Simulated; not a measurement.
Phonons of hypothetical Re2B (space group P4/nmm) at Γ, X = (0.5, 0.0, 0.0), M = (0.5, 0.5, 0.0), Z = (0.0, 0.0, 0.5).

hypothetical Re$_{2}$B (space group P4/nmm)

```
Re2B
1.0
    3.48660     0.00000     0.00000
    0.00000     3.48660     0.00000
    0.00000     0.00000     5.90785
Re B
4 2
Cartesian
  0.00000   0.00000   0.00000
  1.74330   1.74330   0.00000
  1.74330   0.00000   2.06044
  0.00000   1.74330   3.84741
  1.74330   0.00000   4.20327
  0.00000   1.74330   1.70458
```

The numbers are results of LDA (plane waves to 420 eV, PAW, scalar-relativistic), not measurements. DFPT wavenumbers on a 14×14×8 k mesh, in cm⁻¹ and rounded to 5; i marks imaginary ones, q is in fractions of the reciprocal vectors of the cell shown, and the three acoustic modes at Γ are left out. Re2B is run without spin polarisation. Re2B was placed on the given prototype; in this space group it isn't among the measured cells at hand, so it is a hypothetical phase, unless it forms under other conditions. Re2B was relaxed with its symmetry unable to fall. Spin-orbit coupling is left out, though Re is heavy.

| q | wavenumbers (cm⁻¹) |
|---|---|
| Γ | 40 (×2), 130 (×2), 165, 180, 185, 220 (×2), 230 (×2), 355 (×2), 590, 610 |
| X = (0.5, 0.0, 0.0) | 75 (×2), 80 (×2), 130 (×2), 200 (×2), 205 (×2), 220 (×2), 345 (×2), 370 (×2), 600 (×2) |
| M = (0.5, 0.5, 0.0) | 95i (×2), 20 (×2), 95 (×2), 165 (×2), 175 (×2), 270 (×2), 290 (×2), 325 (×2), 590 (×2) |
| Z = (0.0, 0.0, 0.5) | 55 (×2), 55 (×2), 125 (×2), 125, 155, 170, 180, 205 (×2), 285 (×2), 310 (×2), 580, 605 |

The structure is unstable at this level: the lowest mode is 95i cm⁻¹ at M = (0.5, 0.5, 0.0).

Highest mode: 610 cm⁻¹ at Γ.
